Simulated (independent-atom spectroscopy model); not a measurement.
## X-ray reflectivity of ZrO₂ / Nb / MgF₂ / Al₂O₃

Simulated: specular X-ray reflectivity by Parratt recursion with Névot-Croce roughness and Henke factors; no beam divergence or background; θ is the grazing angle of incidence, not 2θ. Photon energy 8047.8 eV; layers from the top.

```tsv
layer	density (g/cm³)	thickness (nm)	roughness of its top (nm)
ZrO₂	5.09	44.8	0.81
Nb	7.9	9.14	0.26
MgF₂	2.88	22.1	0.75
Al₂O₃	3.95	substrate	0.66
```

| θ (°) | log₁₀ R |
| --- | --- |
| 0.06 | -0.01 |
| 0.07 | -0.01 |
| 0.08 | -0.01 |
| 0.09 | -0.01 |
| 0.1 | -0.01 |
| 0.11 | -0.01 |
| 0.12 | -0.02 |
| 0.13 | -0.02 |
| 0.14 | -0.02 |
| 0.15 | -0.02 |
| 0.16 | -0.02 |
| 0.17 | -0.02 |
| 0.18 | -0.03 |
| 0.19 | -0.03 |
| 0.2 | -0.03 |
| 0.21 | -0.03 |
| 0.22 | -0.04 |
| 0.23 | -0.04 |
| 0.24 | -0.05 |
| 0.25 | -0.05 |
| 0.26 | -0.06 |
| 0.27 | -0.06 |
| 0.28 | -0.08 |
| 0.29 | -0.09 |
| 0.3 | -0.13 |
| 0.31 | -0.21 |
| 0.32 | -0.56 |
| 0.33 | -0.48 |
| 0.34 | -0.46 |
| 0.35 | -1.02 |
| 0.36 | -1.45 |
| 0.37 | -0.63 |
| 0.38 | -0.55 |
| 0.39 | -0.76 |
| 0.4 | -1.54 |
| 0.41 | -1.45 |
| 0.42 | -0.90 |
| 0.43 | -0.80 |
| 0.44 | -0.93 |
| 0.45 | -1.30 |
| 0.46 | -2.21 |
| 0.47 | -2.16 |
| 0.48 | -1.48 |
| 0.49 | -1.25 |
| 0.5 | -1.24 |
| 0.51 | -1.43 |
| 0.52 | -1.92 |
| 0.53 | -3.59 |
| 0.54 | -2.25 |
| 0.55 | -1.81 |
| 0.56 | -1.74 |
| 0.57 | -1.91 |
| 0.58 | -2.29 |
| 0.59 | -2.63 |
| 0.6 | -2.45 |
| 0.61 | -2.31 |
| 0.62 | -2.37 |
| 0.63 | -2.57 |
| 0.64 | -2.80 |
| 0.65 | -2.84 |

The reflectivity stays below one half from 0.32° on. Away from its ends the grid shows 6 minima deeper than 0.02 in log₁₀ R, and log₁₀ R is -2.8 at 0.65°.
